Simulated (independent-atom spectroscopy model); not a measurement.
# Simulated characterisation of NaMo₃Se₃

Density 5.893 g/cm³ (from a DFT-relaxed cell); formula mass 548 g/mol; mass fractions Na 4.2 %, Mo 52.6 %, Se 43.2 %.

**Core-loss edges.** Simulated for a thin specimen: atoms × partial cross section (first Born approximation, Dirac-Hartree-Slater continuum), single scattering, no white lines or giant resonances. Listed are K, p, d and f edges from 35 to 3200 eV; where a pair is split by more than 0.35 of the window only the lower edge is given, and overlap of windows is ignored.

Conditions: 300 keV beam, collection semi-angle 50 mrad, window 100 eV.

```
edge (eV)  assignment  relative intensity  cross section (b)
       36     Mo N2,3                95.8             124000
       55     Se M4,5               100.0             129000
      161     Se M2,3                 8.2              10600
      228     Mo M4,5                21.3              27500
      394     Mo M2,3                 3.0               3920
     1071        Na K                0.12                446
     1434       Se L3                0.39                501
     2520       Mo L3                0.11                138
```

**Photoelectron survey.** Peak areas are calculated for a homogeneous solid (computed cross sections, dipole angular factors, TPP-2M paths, tabulated binding energies of the elements, no chemical shifts). The TPP-2M gap parameter is set to 0, which shortens the paths if the solid is an insulator. At this photon energy non-dipole terms are ignored and TPP-2M is extrapolated. Listed are full shells bound by more than 14 eV, with kinetic energy above 150 eV and area above 1 % of the strongest (a doublet is listed only if both partners pass the cuts on binding and kinetic energy, and then whole if its stronger partner passes 1 %); Auger lines and the 2s levels of N, O and F are left out, and shallow levels are bands in real solids.

Conditions: photon energy 5414.7 eV, 90° between source and analyser.

Peaks as binding energy (eV) (assignment, relative intensity): 35.5 (Mo 4p3/2, 3.2), 37.6 (Mo 4p1/2, 1.8), 63.2 (Mo 4s, 3.3), 160.7 (Se 3p3/2, 7.9), 166.5 (Se 3p1/2, 4.3), 227.9 (Mo 3d5/2, 4.6), 229.6 (Se 3s, 9.7), 231.1 (Mo 3d3/2, 3.3), 394.0 (Mo 3p3/2, 21.6), 411.6 (Mo 3p1/2, 11.8), 506.3 (Mo 3s, 17.7), 1070.8 (Na 1s, 6.3), 1433.9 (Se 2p3/2, 49.3), 1474.3 (Se 2p1/2, 26.5), 1652.0 (Se 2s, 46.3), 2520.0 (Mo 2p3/2, 100.0), 2625.0 (Mo 2p1/2, 53.3), 2866.0 (Mo 2s, 54.8).

**X-ray optical constants.** Computed refractive index n = 1 − δ + iβ (Henke tables, independent atoms, no near-edge structure). The attenuation length counts photoabsorption alone, and no critical angle is given where β exceeds 0.3 δ.

| hν (eV) | δ | β | attenuation length (μm) | critical angle (°) |
| --- | --- | --- | --- | --- |
| 91.84 | 2.876e-02 | 1.432e-02 | 0.0750 | – |
| 277 | 4.111e-03 | 5.197e-03 | 0.0685 | – |
| 957 | 9.212e-04 | 2.516e-04 | 0.410 | 2.46 |
| 1260 | 5.165e-04 | 1.111e-04 | 0.704 | 1.84 |
| 6930.3 | 2.213e-05 | 1.436e-06 | 9.92 | 0.381 |
| 7870 | 1.709e-05 | 8.923e-07 | 14.0 | 0.335 |
| 13800 | 5.435e-06 | 3.137e-07 | 22.8 | 0.189 |
| 17479.3 | 3.417e-06 | 1.320e-07 | 42.8 | 0.150 |

The total electron density is 1.55 per Å³.

**X-ray fluorescence.** Calculated with the Sherman equation for a thick sample under monochromatic light: primary fluorescence only, ideal detector. Only a fixed set of main lines is modelled (Kα, Kβ; from Sc Lℓ, Lη, Lα, Lβ1-4,6,15, Lγ1-3; from Gd Mα and Mβ, which are rough), and Siegbahn partners within 80 eV are merged at their weighted mean. Lines under 1 keV or 0.3 % are left out.

Conditions: 15 keV photons, incidence 45°, take-off 45° from the surface.

| energy (keV) | assignment | relative intensity | depth (μm) |
| --- | --- | --- | --- |
| 11.208 | Se Kα1,2 | 100.0 | 11 |
| 12.494 | Se Kβ1,3 | 16.9 | 13 |
| 12.652 | Se Kβ2 | 0.94 | 13 |

The depth is the 1/e sampling depth of each line in this geometry.
